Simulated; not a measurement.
Relaxed-ion elastic tensor of SiO2 in space group P4_32_12 (No. 96; Si on 4a, O on 8b) in GPa (Voigt order), DFT-PBEsol with PAW potentials; density 2.25 g/cm³, 14.77 Å³ per atom.

|  | 1 | 2 | 3 | 4 | 5 | 6 |
|---|---|---|---|---|---|---|
| 1 | 52.2 | 3.1 | -8.1 | 0.0 | 0.0 | 0.0 |
| 2 | 3.1 | 52.2 | -8.1 | 0.0 | 0.0 | 0.0 |
| 3 | -8.1 | -8.1 | 43.8 | 0.0 | 0.0 | 0.0 |
| 4 | 0.0 | 0.0 | 0.0 | 70.3 | 0.0 | 0.0 |
| 5 | 0.0 | 0.0 | 0.0 | 0.0 | 70.3 | 0.0 |
| 6 | 0.0 | 0.0 | 0.0 | 0.0 | 0.0 | 26.0 |

Is the crystal mechanically stable?

Yes: the smallest eigenvalue of C is 26.0 GPa.

Work out the Voigt, Reuss and Hill averages.

K_V = 13.6, K_R = 13.1, K_H = 13.3; G_V = 44.1, G_R = 34.9, G_H = 39.5 GPa.

Give Young's modulus, Poisson's ratio, Pugh's ratio and the universal anisotropy index.

E = 9KG/(3K + G) = 59.6 GPa; ν = -0.25; K/G = 0.34 (brittle by the Pugh limit of 1.75); A_U = 5G_V/G_R + K_V/K_R − 6 = 1.34.

Estimate the sound speeds and the Debye temperature.

v_l = √((K + 4G/3)/ρ) = 5410 m/s, v_t = √(G/ρ) = 4190 m/s, mean 4470 m/s; Θ = (h/k)(3n/4πV)^(1/3) v_m = 543 K.

How much does each axis shrink under pressure?

Linear compressibilities β_i = Σ_j S_ij (j = 1 to 3): x 23, y 23, z 31 per TPa.

The first step of the workflow began from a Materials Project structure, measured or hypothetical; the Crystallography Open Database files this formula in space group No. 96, but the cells were not matched. It is not the phase usual at ambient conditions (space group No. 92, 152, 154). Symmetry was held in the PBEsol relaxation; whether a distortion lowers the energy is not shown.

Potentials: the earlier of the program's two PAW sets. The files were generated under PBE; for other functionals the program regenerates the frozen cores, and for LDA and PBEsol the local potential too.
